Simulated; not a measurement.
The cell whose phonons are given is a generated cell of Cr2N: the first start was made by placing the elements on the sites of a structure type, and the end was not matched to a known phase here, so it may be hypothetical.

Phonons of a relaxed structure of Cr₂N by density-functional perturbation theory (low response-accuracy setting, no LO–TO term) at Γ and zone-boundary points with q components 0 or ½ of the primitive reciprocal vectors. Calculation: PBE (plane waves to 420 eV, PAW, scalar-relativistic). Γ-centred k-mesh 20×20×20, Fermi–Dirac smearing 0.05 eV. The values are rounded to 5 cm⁻¹; in metals and narrow-gap cells they move by 10 % and more with mesh and smearing.

```xyz
3
Lattice="-1.2541 1.2541 4.4113 1.2541 -1.2541 4.4113 1.2541 1.2541 -4.4113" Properties=species:S:1:pos:R:3 pbc="T T T"
N      0.0000     0.0000     0.1998
Cr     0.0000     0.0000     5.5714
Cr     0.0000     0.0000     3.1619
```

Space group I4mm (No. 107).

```csv
q,wavenumbers (cm⁻¹; i marks imaginary)
Γ,"140i (×2), 0 (×3), 280, 435, 445 (×2)"
"N (½, 0, 0)","140i, 80, 130, 235, 245, 285, 290, 415, 580"
"X (½, ½, 0)","170i, 160i, 185, 240, 315, 345, 350, 565, 575"
"M (½, ½, ½)","150i (×2), 135 (×2), 200, 250, 425, 455 (×2)"
```

Question: What do these wavenumbers say about the structure?

Answer: It is dynamically unstable: imaginary modes at Γ (140i cm⁻¹), N (½, 0, 0) (140i cm⁻¹), X (½, ½, 0) (170i cm⁻¹), M (½, ½, ½) (150i cm⁻¹).

Question: The atoms are displaced along the most unstable mode at X (½, ½, 0) (largest move 0.15 Å) and cell and atoms are relaxed. What results?

Answer: The pattern moves N by 0.13, Cr by 1.00 (largest amplitude of each element, relative to the largest of all) and lowers the symmetry to Aem2 (No. 39) in a cell of 6 atoms. On relaxation it does not go back: it reaches Aem2 (No. 39), 0.01 eV/atom below the parent; volume +0.9 %.

```cif
data_Cr8N4
_chemical_formula_sum 'N4 Cr8'
_space_group_name_H-M_alt 'Aem2'
_space_group_IT_number 39
_space_group_name_Hall 'A 2 -2b'
_cell_length_a 3.56897
_cell_length_b 3.54816
_cell_length_c 8.84488
_cell_angle_alpha 90.000
_cell_angle_beta 90.000
_cell_angle_gamma 90.000
loop_
_atom_site_label
_atom_site_type_symbol
_atom_site_symmetry_multiplicity
_atom_site_Wyckoff_symbol
_atom_site_fract_x
_atom_site_fract_y
_atom_site_fract_z
_atom_site_occupancy
N1 N 4 c 0.74423 0.25000 0.27478 1
Cr1 Cr 4 c 0.24350 0.25000 0.38091 1
Cr2 Cr 4 c 0.29061 0.25000 0.10685 1
```
(The calculation used a cell of 6 atoms; values per cell refer to that cell.)

No spin polarisation in the result. A magnetic state may lie lower.
